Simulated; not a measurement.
Calculated with an electronic-structure code: Cu$_{2}$Ni, settings compared

Input:

```yaml
crystal:
  lattice:
    - [0.0, 2.615527, 2.615527]
    - [2.615527, 0.0, 2.615527]
    - [2.615527, 2.615527, 0.0]
  atoms:
    - { symbol: Ni, position: [0.0, 0.0, 0.0] }
    - { symbol: Cu, position: [0.25, 0.25, 0.25] }
    - { symbol: Cu, position: [0.75, 0.75, 0.75] }
  symmetry: { tolerance: 0.0003 }
kpoints:
  mp_grid: { grid: [6, 6, 6], shift: [0, 0, 0] }
magnetization:
  spin_polarized: false
scf:
  occupations: { method: fermi_dirac }
hamiltonian:
  pseudopotentials: { kind: paw }
  xc: pbesol
basis:
  ecutwfc: 420
output:
  forces: true
  stress: true
  eigenvalues: true
```

The command:

```bash
dft run input.yaml --threads 1 --pin off --max-ram 2560MiB --backend cpu --events-out ev --progress --plain --runs-dir out
```

Origin of the cell: a known structure type with other elements, at an estimated volume, so it need not be a known compound.

The smearing width isn't typed, so it takes its default of 0.1 eV.

Output of this run (shortened):

```
Pseudopotentials: kind: paw
Pseudopotential: Ni, paw, valence charge 18, recommended cutoff 420 eV (normal), Ni.paw
Pseudopotential: Cu, paw, valence charge 19, recommended cutoff 420 eV (normal), Cu.paw
Functional definition: PBEsol
  exchange = pbesol_x
  correlation = pbesol_c
Crystal: 3 atoms, lattice volume = 35.786 Å³
Basis set: ecut = 420 eV, 725 PW (Γ), exchange–correlation on 50×50×50 points (8 copies of the dense FFT grid, shifted against one another)
Bands: 34, of which v1, the nominal top of the filled ones, is band 28 counted from 1 (27 counted from 0)
Symmetry: 48 space group operations
Space group: Fm-3m (ITA 225), of the structure as read, at distance tolerance 9.9e-4 Å
k-points: 16 of 216
[… 4 lines left out …]
Initial density: superposition of atomic densities (neutral atoms: chi_scale 0, normalization atom), corrected by the library's trained network
Functional: x = pbesol(κ = 0.804, μ = 0.123457), c = pbesol(β = 0.046)
SCF iter   1: F=—  HF=-18980.918656 eV  Δρ=2.25e-2  dr2=9.31e-2  defer=2
SCF iter   2: F=—  HF=-18981.126828 eV  Δρ=7.08e-2  dr2=9.66e-1  defer=11
SCF iter   3: F=—  HF=-18980.899430 eV  Δρ=1.77e-3  dr2=5.83e-4  defer=11
SCF iter   4: F=—  HF=-18980.899262 eV  Δρ=4.47e-4  dr2=5.39e-5  defer=11
SCF iter   5: F=—  HF=-18980.899265 eV  Δρ=1.82e-4  dr2=6.51e-6  defer=11
SCF iter   6: F=—  HF=-18980.899263 eV  Δρ=2.46e-5  dr2=1.45e-7  defer=11
SCF iter   7: F=-18980.899263 eV  HF=-18980.899263 eV  Δρ=1.33e-5  dr2=4.21e-8
SCF 1 converged in 7 iterations: F = -18980.899263 eV  dr2 = 4.21e-8
SCF converged after 7 iterations
Free energy (F): -18980.899263 eV
Harris-Foulkes:  -18980.899263 eV  (|F-HF|=4.19e-8)
Internal energy: -18980.851866 eV  (E = F + TS)
E sigma→0 (E₀):  -18980.875565 eV
Entropy (-TS):   -0.047397 eV (-15.799 meV/atom)
Fermi energy:    16.051605 eV
--- Per-component energies (eV) ---
  E_band       = -1059.196178
  E_kinetic    = 889.558619
  E_local      = -12368.059375  (includes V_loc(G=0)·N_el)
  E_nonlocal   = 1420.885388
  E_hartree    = 5381.429887
  E_xc         = -263.911035
  E_vxc        = -341.966663  (∫ρ·V_xc dr)
  E_paw        = -4847.818023  (= ΣΔE_a)
  E_vpaw       = -1422.494020  (= ΣTr[D̂ρ^β])
  E_aug_tail   = 0.000816  (compensation charges beyond the density's cutoff)
  E_ewald      = -9193.547836
  E_core_change = 0.609693  (= ΣΔE_core)
  E_smearing   = -0.047397  (= −TS)
  Σ components = -18980.899263   (vs F -18980.899263, Δ=0.00e0)
--- Forces (eV/Å), atoms counted from 1 ---
  atom   1  Ni    -0.000000     0.000000    -0.000000
  atom   2  Cu    -0.000000     0.000000     0.000000
  atom   3  Cu    -0.000000    -0.000000     0.000000
  max |Σ_I F_I| component: 7.40e-17 eV/Å
--- Stress (GPa, compression-positive) ---
       15.473519       0.000000       0.000000
        0.000000      15.473519      -0.000000
       -0.000000       0.000000      15.473519
  P = ⅓ Tr σ = 15.4735 GPa (154.735 kbar)
```

The same input was run again with these changes:

1. `scf.mixing.algorithm` default → msr1; `scf.mixing.beta` default → 0.05; `scf.mixing.ndim` default → 8; `basis.xc_grid` default → 2
2. `hamiltonian.dispersion` default → d3bjatm; `scf.occupations.method` fermi_dirac → tetrahedron_uncorrected
3. `kpoints.mp_grid.grid` [6, 6, 6] → [5, 5, 5]; `scf.lower_state_search` default → standard; `basis.xc_grid` default → 3
4. `scf.mixing.algorithm` default → broyden; `scf.mixing.beta` default → 0.3; `scf.mixing.ndim` default → 8

```json
{"run": "base", "end": "converged", "SCF iterations": "7", "P (GPa)": "15.47", "max force component (eV/Å)": "0.000", "gap on mesh (eV)": "none", "moment (μB)": "–", "ΔE(σ→0) (meV/atom)": "0"}
{"run": "1", "end": "converged", "SCF iterations": "8", "P (GPa)": "15.47", "max force component (eV/Å)": "0.000", "gap on mesh (eV)": "none", "moment (μB)": "–", "ΔE(σ→0) (meV/atom)": "0.00"}
{"run": "2", "end": "converged", "SCF iterations": "10", "P (GPa)": "10.75", "max force component (eV/Å)": "0.000", "gap on mesh (eV)": "none", "moment (μB)": "–", "ΔE(σ→0) (meV/atom)": "–"}
{"run": "3", "end": "converged", "SCF iterations": "7", "P (GPa)": "15.13", "max force component (eV/Å)": "0.000", "gap on mesh (eV)": "–", "moment (μB)": "–", "ΔE(σ→0) (meV/atom)": "-0.37"}
{"run": "4", "end": "converged", "SCF iterations": "8", "P (GPa)": "15.47", "max force component (eV/Å)": "0.000", "gap on mesh (eV)": "none", "moment (μB)": "–", "ΔE(σ→0) (meV/atom)": "0.00"}
```

Energies are compared only where functional, datasets, charge and starting cell are the same.

Not properties of the system: run 3 (too coarse or loose: `kpoints.mp_grid.grid` = [5, 5, 5]).

Caveats of the base run: no spin polarisation, so a magnetic state may lie lower; the k mesh is coarse if the cell is a metal.

The base run took 1.4 s on 1 thread of Intel(R) Xeon(R) Platinum 8488C (Sapphire Rapids), on a shared host, peak memory 0.36 GiB, from the program's own first density.
